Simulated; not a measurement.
Input:

Input:
```yaml
crystal:
  lattice:
    - [-2.0193347245, 2.0193347245, 3.4924035635]
    - [2.0193347245, -2.0193347245, 3.4924035635]
    - [2.0193347245, 2.0193347245, -3.4924035635]
  atoms:
    - { symbol: La, position: [0.0, 0.0, 0.0] }
    - { symbol: B, position: [0.3896166167, 0.3896166167, 0.0] }
    - { symbol: B, position: [0.6103833833, 0.6103833833, 0.0] }
kpoints:
  mp_grid: { grid: [14, 14, 14] }
basis: { xc_grid: 2 }
hamiltonian:
  xc: pbe
  pseudopotentials: { paw: { folder: ./paw }, kind: paw }
scf:
  occupations: { method: gaussian, width: 0.05 }
relax:
  f_tol: 0.01
  max_steps: 60
  cell: { stress_tol: 0.015 }
output: { eigenvalues: true }
```

Output (shortened):

```
Pseudopotential: La, paw, valence charge 11
Pseudopotential: B, paw, valence charge 3
Functional definition: PBE
Crystal: 3 atoms, lattice volume = 56.964 Å³
Basis set: ecut = 420 eV, 1159 PW (Γ), exchange–correlation on 64×64×64 points (8 copies of the dense FFT grid, shifted against one another)
Bands: 13, of which v1, the nominal top of the filled ones, is band 9 counted from 1 (8 counted from 0)
Symmetry: 16 space group operations
Space group: I4/mmm (ITA 139), of the structure as read, at distance tolerance 3.8e-5 Å
k-points: 244 of 2744
SCF iter   1: F=—  HF=-6561.613996 eV  |F-HF|=—  |Δ(HF+E_count)|=         —  Δρ=5.33e-2  dr2=3.13e0  ethr=3.10e-3  ⟨swp⟩=4.1  Hψ=15428  notcnv=0
preconditioner: auto → Kerker (q_TF=auto, 2.230 Å⁻¹)
SCF iter   2: F=—  HF=-6560.862425 eV  |F-HF|=—  |Δ(HF+E_count)|=   7.52e-1  Δρ=2.46e-2  dr2=6.15e-1  ethr=3.10e-3  ⟨swp⟩=3.0  Hψ=7715  notcnv=0  defer=80
SCF iter   3: F=—  HF=-6560.698669 eV  |F-HF|=—  |Δ(HF+E_count)|=   1.64e-1  Δρ=4.79e-3  dr2=1.45e-2  ethr=3.10e-3  ⟨swp⟩=2.6  Hψ=5456  notcnv=0  defer=80
SCF iter   4: F=—  HF=-6560.699663 eV  |F-HF|=—  |Δ(HF+E_count)|=   9.94e-4  Δρ=1.07e-3  dr2=1.13e-3  ethr=8.52e-5  ⟨swp⟩=2.9  Hψ=6813  notcnv=0  defer=84
SCF iter   5: F=—  HF=-6560.699799 eV  |F-HF|=—  |Δ(HF+E_count)|=   1.37e-4  Δρ=3.40e-4  dr2=9.34e-5  ethr=6.66e-6  ⟨swp⟩=2.0  Hψ=5197  notcnv=0  defer=84
SCF iter   6: F=—  HF=-6560.699789 eV  |F-HF|=—  |Δ(HF+E_count)|=   1.05e-5  Δρ=9.39e-5  dr2=4.63e-6  ethr=5.49e-7  ⟨swp⟩=2.8  Hψ=5260  notcnv=0  defer=84
SCF iter   7: F=-6560.699792 eV  HF=-6560.699792 eV  |F-HF|=6.29e-8  |Δ(HF+E_count)|=   3.10e-6  Δρ=1.39e-5  dr2=9.20e-8  ethr=5.88e-10  ⟨swp⟩=7.1  Hψ=20497  notcnv=0
SCF 1 converged in 7 iterations: F = -6560.699792 eV  dr2 = 9.20e-8
relax step   1: F+E_penalty+E_count = -6560.69979187 eV  Δ(F+E_penalty+E_count) = +0.000e0 eV  max|allowed force component| = 7.651e-3 eV/Å  Δτ_max = 0.0000 Å  P = -0.014 GPa  Ω = 56.964 Å³  (7 SCF iters, dr2 threshold 1.00e-7 eV, accepted)
Crystal: 3 atoms, lattice volume = 56.926 Å³
Basis set: ecut = 420 eV, 1143 PW (Γ), exchange–correlation on 64×64×64 points (8 copies of the dense FFT grid, shifted against one another)
iter 1 solved again at ethr=1.45e-7 eV; its pass at ethr=3.10e-3 eV (dr2=2.46e-5 eV) is discarded
SCF iter   1: F=—  HF=-6560.699813 eV  |F-HF|=—  |Δ(HF+E_count)|=         —  Δρ=1.75e-4  dr2=2.73e-5  ethr=1.45e-7  ⟨swp⟩=2.2  Hψ=30364  notcnv=0
preconditioner: auto → Kerker (q_TF=auto, 2.231 Å⁻¹)
SCF iter   2: F=—  HF=-6560.699806 eV  |F-HF|=—  |Δ(HF+E_count)|=   6.65e-6  Δρ=9.86e-5  dr2=8.88e-6  ethr=1.45e-7  ⟨swp⟩=1.0  Hψ=3172  notcnv=0
SCF iter   3: F=—  HF=-6560.699803 eV  |F-HF|=—  |Δ(HF+E_count)|=   2.80e-6  Δρ=1.51e-5  dr2=1.42e-7  ethr=5.22e-8  ⟨swp⟩=2.1  Hψ=4366  notcnv=0
SCF iter   4: F=-6560.699803 eV  HF=-6560.699803 eV  |F-HF|=2.62e-9  |Δ(HF+E_count)|=   6.93e-9  Δρ=3.91e-6  dr2=6.07e-9  ethr=7.54e-11  ⟨swp⟩=6.1  Hψ=17261  notcnv=0
SCF 2 converged in 4 iterations: F = -6560.699803 eV  dr2 = 6.07e-9
relax step   2: F+E_penalty+E_count = -6560.69980333 eV  Δ(F+E_penalty+E_count) = -1.145e-5 eV  max|allowed force component| = 8.426e-4 eV/Å  Δτ_max = 0.0010 Å  P = +0.024 GPa  Ω = 56.926 Å³  energy of the carried Pulay correction = +1.077e-5 eV  (4 SCF …
Crystal: 3 atoms, lattice volume = 56.945 Å³
iter 1 solved again at ethr=3.22e-8 eV; its pass at ethr=3.10e-3 eV (dr2=5.48e-6 eV) is discarded
SCF iter   1: F=—  HF=-6560.699813 eV  |F-HF|=—  |Δ(HF+E_count)|=         —  Δρ=8.51e-5  dr2=6.17e-6  ethr=3.22e-8  ⟨swp⟩=2.2  Hψ=30357  notcnv=0
preconditioner: auto → Kerker (q_TF=auto, 2.230 Å⁻¹)
SCF iter   2: F=—  HF=-6560.699810 eV  |F-HF|=—  |Δ(HF+E_count)|=   2.33e-6  Δρ=4.79e-5  dr2=2.02e-6  ethr=3.22e-8  ⟨swp⟩=1.0  Hψ=3172  notcnv=0
SCF iter   3: F=—  HF=-6560.699810 eV  |F-HF|=—  |Δ(HF+E_count)|=   6.29e-7  Δρ=7.05e-6  dr2=3.10e-8  ethr=1.19e-8  ⟨swp⟩=2.1  Hψ=4332  notcnv=0
SCF iter   4: F=-6560.699810 eV  HF=-6560.699810 eV  |F-HF|=2.91e-10  |Δ(HF+E_count)|=   2.97e-9  Δρ=2.06e-6  dr2=2.10e-9  ethr=1.49e-10  ⟨swp⟩=5.5  Hψ=13922  notcnv=0
SCF 3 converged in 4 iterations: F = -6560.699810 eV  dr2 = 2.10e-9
relax step   3: F+E_penalty+E_count = -6560.69980973 eV  Δ(F+E_penalty+E_count) = -6.400e-6 eV  max|allowed force component| = 1.444e-3 eV/Å  Δτ_max = 0.0004 Å  P = +0.002 GPa  Ω = 56.945 Å³  energy of the carried Pulay correction = +5.452e-6 eV  (4 SCF …
Crystal: 3 atoms, lattice volume = 56.945 Å³
iter 1 solved again at ethr=2.13e-7 eV; its pass at ethr=3.10e-3 eV (dr2=3.62e-5 eV) is discarded
SCF iter   1: F=—  HF=-6560.699806 eV  |F-HF|=—  |Δ(HF+E_count)|=         —  Δρ=2.48e-6  dr2=2.90e-9  ethr=2.13e-7  ⟨swp⟩=3.0  Hψ=25153  notcnv=0
preconditioner: auto → Kerker (q_TF=auto, 2.230 Å⁻¹)
SCF iter   2: F=—  HF=-6560.699805 eV  |F-HF|=—  |Δ(HF+E_count)|=   1.02e-6  Δρ=1.35e-6  dr2=8.50e-10  ethr=1.70e-11  ⟨swp⟩=3.3  Hψ=6784  notcnv=0
SCF iter   3: F=—  HF=-6560.699805 eV  |F-HF|=—  |Δ(HF+E_count)|=  3.32e-10  Δρ=6.33e-7  dr2=2.40e-10  ethr=5.00e-12  ⟨swp⟩=1.0  Hψ=3190  notcnv=0
SCF iter   4: F=—  HF=-6560.699805 eV  |F-HF|=—  |Δ(HF+E_count)|=  1.19e-10  Δρ=1.31e-7  dr2=1.12e-11  ethr=1.41e-12  ⟨swp⟩=2.4  Hψ=5187  notcnv=0
SCF iter   5: F=-6560.699805 eV  HF=-6560.699805 eV  |F-HF|=3.64e-12  |Δ(HF+E_count)|=  1.82e-12  Δρ=1.19e-8  dr2=5.86e-14  ethr=1.00e-12  ⟨swp⟩=6.6  Hψ=15673  notcnv=0
SCF 4 converged in 5 iterations: F = -6560.699805 eV  dr2 = 5.86e-14
relax step   4: F+E_penalty+E_count = -6560.69980460 eV  Δ(F+E_penalty+E_count) = +5.125e-6 eV  max|allowed force component| = 1.469e-3 eV/Å  Δτ_max = 0.0000 Å  P = +0.002 GPa  Ω = 56.945 Å³  stress off target by 5.85e-3 GPa  SCF on the basis re-selected at …
basis re-selected at this cell: Δ(F+E_penalty+E_count) = +5.125e-6 eV, ΔP =  0.000 GPa vs the last step
the relaxation is at rest under the 16 symmetry operations that the run kept from its start: a minimum is not shown …
SCF converged after 5 iterations
Stability not checked: this state was not tested for a lower state beside it, because too few of the mixer's solves of this state at the end of the SCF gave a …
Free energy (F): -6560.699805 eV
Harris-Foulkes:  -6560.699805 eV  (|F-HF|=3.64e-12)
Internal energy: -6560.697728 eV  (E = F + TS)
E sigma→0 (E₀):  -6560.698766 eV
Entropy (-TS):   -0.002076 eV (-0.692 meV/atom)
Fermi energy:    8.101344 eV
--- Per-component energies (eV) ---
  E_band       = -43.152384
  E_kinetic    = 272.959517
  E_local      = -380.047726  (includes V_loc(G=0)·N_el)
  E_nonlocal   = 107.058985
  E_hartree    = 125.931213
  E_xc         = -204.554707
  E_vxc        = -216.903674  (∫ρ·V_xc dr)
  E_paw        = -5572.679606  (= ΣΔE_a)
  E_vpaw       = -78.081921  (= ΣTr[D̂ρ^β])
  E_aug_tail   = 0.000008  (compensation charges beyond the density's cutoff)
  E_ewald      = -909.365412
  E_smearing   = -0.002076  (= −TS)
  E_closure    = 0.000000  (closes the sum)
  Σ components = -6560.699805   (vs F -6560.699805, Δ=0.00e0)
  [band-id]    e_kinetic+e_local+e_nonlocal+2·e_hartree+e_vxc+e_vpaw+e_augmentation_tail = -43.152385   (vs E_band -43.152384, Δ=-1.50e-6)
--- Forces (eV/Å), atoms counted from 1 ---
  atom   1  La     0.00000000     0.00000000     0.00000000
  atom   2  B      0.00000000     0.00000000    -0.00146858
  atom   3  B      0.00000000     0.00000000     0.00146858
  max |Σ_I F_I| component: 6.94e-17 eV/Å
--- Stress (GPa, compression-positive) ---
        0.000033       0.000000       0.000000
        0.000000       0.000033       0.000000
        0.000000       0.000000       0.005852
  P = ⅓ Tr σ = 0.0020 GPa (0.020 kbar)
--- Band table (eV; the first three rows and the last of 244) ---
  k-point 0: bands = ["-23.4210", "-7.0557", "-6.9192", "-6.9192", "-0.2791", "5.6957", "7.1313", "8.4274", "8.4274", "9.1354", "9.1354", "9.7674", "10.9098"]
  k-point 1: bands = ["-23.4173", "-7.0617", "-6.9591", "-6.9374", "-0.1703", "5.7342", "6.9934", "7.9954", "8.3253", "8.9459", "9.4160", "10.0056", "10.9979"]
  k-point 2: bands = ["-23.4067", "-7.0786", "-7.0610", "-6.9881", "0.0996", "5.8129", "6.7458", "7.2386", "8.1746", "8.5173", "10.0373", "10.4954", "11.1575"]
  k-point 243: bands = ["-23.3886", "-7.5155", "-7.0182", "-7.0182", "0.1927", "5.3553", "7.9325", "7.9325", "8.5740", "8.6866", "11.1640", "11.2343", "11.2343"]
--- Relaxed structure (3 steps of the walk, 3 accepted, 1 SCFs on fresh bases) ---
  F+E_penalty+E_count = -6560.69980460 eV   max|allowed force component| = 1.469e-3 eV/Å   (the final SCF, on the basis selected at the relaxed cell)
  cell:  # Å, volume = 56.9447 Å³
    - [-2.019586443061454, 2.019586443061454, 3.4903474898389693]
    - [2.019586443061454, -2.019586443061454, 3.4903474898389693]
    - [2.019586443061454, 2.019586443061454, -3.4903474898389693]
  atoms:
    - { symbol: La, position: [0.0, 0.0, 0.0] }
    - { symbol: B, position: [0.38954108465022425, 0.38954108465022425, 0.0] }
    - { symbol: B, position: [0.6104589153497756, 0.6104589153497756, 0.0] }
```

Cost: very roughly 40 core-seconds on shared cores.

The start of the workflow was typed in or built on a structure type; neither database checked (COD, Materials Project) lists it. Whether it is the stable phase at ambient conditions was not checked. The PBE relaxation kept the symmetry of its start; its stability against distortions is not shown here. Its formation energy is positive at this level, so the cell may be metastable or incomplete. Spin–orbit coupling is left out wherever it is not named.

Potentials: the earlier of the program's two PAW sets.

The program is a plane-wave DFT code.
